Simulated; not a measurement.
SiNF:
Space group P3m1 (No. 156); a = b = 2.8872 Å, c = 4.5710 Å, α = β = 90.00°, γ = 120.00°

| atom | site | symmetry | x | y | z |
|---|---|---|---|---|---|
| Si | 1a | 3m. | 0.0000 | 0.0000 | 0.3653 |
| N | 1c | 3m. | 0.6667 | 0.3333 | 0.2713 |
| F | 1a | 3m. | 0.0000 | 0.0000 | 0.7151 |

Relaxed with LDA.

Give the optical modes at the zone centre with their infrared and Raman activity from DFPT, LDA in a plane-wave PAW code.

Transverse frequencies, without the LO–TO term; a row sums one degenerate level.

```tsv
ω (cm⁻¹)	degeneracy	IR ((D/Å)²/amu)	Raman (Å⁴/amu)	activity	symmetry
230	2	2.55	1.6	IR+Raman	E
597	1	1.30	25	IR+Raman	A1
862	1	6.68	11	IR+Raman	A1
895	2	43.64	2.7	IR+Raman	E
```

How high does the top mode go among those that the LO–TO term moves?

1111 cm⁻¹ for q along x, 1111 cm⁻¹ for q along y, 963 cm⁻¹ for q along z.

The start of the workflow was typed in or built on a structure type; neither database checked (COD, Materials Project) lists it. Whether it is the stable phase at ambient conditions was not checked. Symmetry was held in the LDA relaxation; whether a distortion lowers the energy is not shown. The volume moved by -28 % from the start of the relaxation. A crystal of weakly bound layers computed without a dispersion correction: the cell and the soft elastic constants depend strongly on that.

Potentials: the earlier of the program's two PAW sets. The files were generated under PBE; for other functionals the program regenerates the frozen cores, and for LDA and PBEsol the local potential too.
